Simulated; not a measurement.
**Question.** CuCl2 in space group C2/m (No. 12; Cu on 2a, Cl on 4i) is relaxed with PBE in a plane-wave PAW code. What lattice parameters of the conventional cell result?

**Answer.** a = 8.148 Å, b = 3.285 Å, c = 6.723 Å, β = 116.0°.

**Question.** Give the free coordinates with the occupied sites.

**Answer.** In one choice of origin and axes:

```json
[
 {"atom": "Cu", "site": "2a", "symmetry": "2/m", "x": "0.0000", "y": "0.0000", "z": "0.0000"},
 {"atom": "Cl", "site": "4i", "symmetry": "m", "x": "0.4891", "y": "0.0000", "z": "0.2264"}
]
```

**Question.** Is it a metal or does it have a gap at this level?

**Answer.** No gap at this level.

The workflow started from an entry of the Crystallography Open Database (COD). Its standing as an ambient phase is unchecked. The cell was relaxed with PBE under the symmetry of its start; whether a distortion lowers the energy is not shown. The run is not spin-polarised. The volume lies over 15 % above that of the usual cell of this phase: another minimum, or an error of the functional. A crystal of weakly bound chains computed without a dispersion correction: the cell and the soft elastic constants depend strongly on that. Without spin polarisation and U, an open-shell compound can come out a false metal.

Potentials: the later of the program's two PAW sets.
